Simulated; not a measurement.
## BaPtSb-type ThIrSi

Method: PBEsol, scalar-relativistic; no spin polarisation; PAW, 420 eV, 8×8×8 k-mesh, Gaussian smearing of 0.05 eV. The datasets are the program's generated set soft_2.

```cif
data_structure
_symmetry_space_group_name_H-M 'P-6m2'
_symmetry_Int_Tables_number 187
_cell_length_a 4.1943
_cell_length_b 4.1943
_cell_length_c 4.0041
_cell_angle_alpha 90.000
_cell_angle_beta 90.000
_cell_angle_gamma 120.000
_cell_volume 61.00
loop_
_atom_site_label
_atom_site_type_symbol
_atom_site_symmetry_multiplicity
_atom_site_Wyckoff_symbol
_atom_site_fract_x
_atom_site_fract_y
_atom_site_fract_z
_atom_site_occupancy
Th1 Th 1 a 0.00000 0.00000 0.00000 1
Ir1 Ir 1 f 0.66667 0.33333 0.50000 1
Si1 Si 1 d 0.33333 0.66667 0.50000 1
```

This is a trial structure made by placing the elements on a prototype's sites, so it needn't be the stable form.

The cell above was scaled in volume, and shape and atoms were relaxed at each volume within its symmetry. Energies are counted from the cell above.

The cell is relaxed to zero pressure at this level.

```csv
V (Å³/atom),ΔE (meV/atom),P (GPa)
19.52,12.3,4.2
19.93,3.8,3.0
20.33,0.0,0.0
20.74,3.6,-2.8
21.15,14.1,-5.4
```

(1) Can a bulk modulus be trusted from these points?

Answer:

(1) No. The energies are smooth (scatter 0.15 meV/atom), but the fit's B0′ of -8.8 is out of the usual range: the curve is too flat or too lopsided over this range, or mesh noise enters, and a third-order form can't fix it.

Scalar-relativistic only: spin–orbit splittings of the heavy atoms' levels are missing. The cell is a metal with an odd number of electrons, and spin polarisation wasn't tried.

Wall time of the runs with 3 atoms in the input, where recorded: PBEsol single point, 17 s; PBEsol fixed-volume relaxation (4 runs), 20 to 45 s each. They ran on 4 threads (processor not recorded). This isn't a like-for-like benchmark. The program was a development build.
